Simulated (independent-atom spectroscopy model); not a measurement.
X-ray reflectivity of InSb / Al₂O₃

Simulated: specular X-ray reflectivity by Parratt recursion with Névot-Croce roughness and Henke factors; no beam divergence or background; θ is the grazing angle of incidence, not 2θ. Photon energy 10000 eV; layers from the top.

| layer | density (g/cm³) | thickness (nm) | roughness of its top (nm) |
| --- | --- | --- | --- |
| InSb | 4.98 | 2.93 | 0.53 |
| Al₂O₃ | 3.95 | substrate | 0.68 |

```
θ (°)  log₁₀ R
  0.1    -0.02
 0.15    -0.04
  0.2    -0.06
 0.25    -0.76
  0.3    -1.36
 0.35    -1.73
  0.4    -2.01
 0.45    -2.24
  0.5    -2.44
 0.55    -2.63
  0.6    -2.80
 0.65    -2.96
  0.7    -3.11
 0.75    -3.27
  0.8    -3.42
 0.85    -3.56
  0.9    -3.71
 0.95    -3.86
    1    -4.00
 1.05    -4.15
  1.1    -4.29
 1.15    -4.43
  1.2    -4.56
 1.25    -4.69
  1.3    -4.81
 1.35    -4.93
  1.4    -5.04
 1.45    -5.15
  1.5    -5.26
 1.55    -5.36
  1.6    -5.47
 1.65    -5.57
  1.7    -5.68
 1.75    -5.79
  1.8    -5.90
 1.85    -6.01
  1.9    -6.13
 1.95    -6.25
    2    -6.37
 2.05    -6.49
```

The reflectivity stays below one half from 0.25° on. Away from its ends the grid shows no minima deeper than 0.02 in log₁₀ R, and log₁₀ R is -6.5 at 2.05°.
